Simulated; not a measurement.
Computed with DFT PBE, scalar-relativistic, plane waves, PAW. Settings: cutoff 420 eV, Γ-centred meshes spaced at most about 0.3 Å⁻¹, and about 0.25 Å⁻¹ or finer for metals (2π included), Gaussian smearing. No spin polarisation.

Temperature and zero-point effects are left out.

Two forms of ZnS₅ were relaxed alike.

A.

Space group Cm (No. 8). a = 7.001 Å, b = 3.877 Å, c = 9.471 Å, α = 90.00°, β = 100.01°, γ = 90.00°
| atom | site | symmetry | x | y | z |
| --- | --- | --- | --- | --- | --- |
| Zn | 2a | m | 0.4691 | 0.5000 | 0.9923 |
| S | 2a | m | 0.2280 | 0.5000 | 0.6661 |
| S | 2a | m | 0.1262 | 0.5000 | 0.8666 |
| S | 2a | m | 0.4324 | 0.0000 | 0.1454 |
| S | 2a | m | 0.1465 | 0.5000 | 0.3288 |
| S | 2a | m | 0.4818 | 0.0000 | 0.5007 |

B.

Space group C2 (No. 5). a = 5.693 Å, b = 5.958 Å, c = 9.004 Å, α = 90.00°, β = 104.22°, γ = 90.00°
```tsv
atom	site	symmetry	x	y	z
Zn	2a	2	0.5000	0.4029	0.0000
S	4c	1	0.7348	0.1965	0.8646
S	4c	1	0.4485	0.1014	0.6778
S	2b	2	0.5000	0.3052	0.5000
```

Task: Which form is favoured at zero pressure, and by what margin per atom?

Result: B is lower, by 145 meV/atom. A has space group Cm (No. 8), 21.1 Å³/atom and no gap on its mesh; B has space group C2 (No. 5), 24.7 Å³/atom and a gap of 1.46 eV. Counting S atoms around Zn (those within 1.25 times the shortest such distance or 1.15 times the sum of covalent radii, 1.27 where that leaves under three), A has Zn 5 and B has Zn 4. A and B both hold S–S units of three or more atoms. The lower one is the more open, so pressure narrows the difference. Both come from invented guesses.

Kohn–Sham gaps at this level usually fall short of measured ones. Cells relaxed within their symmetry can be saddle points.
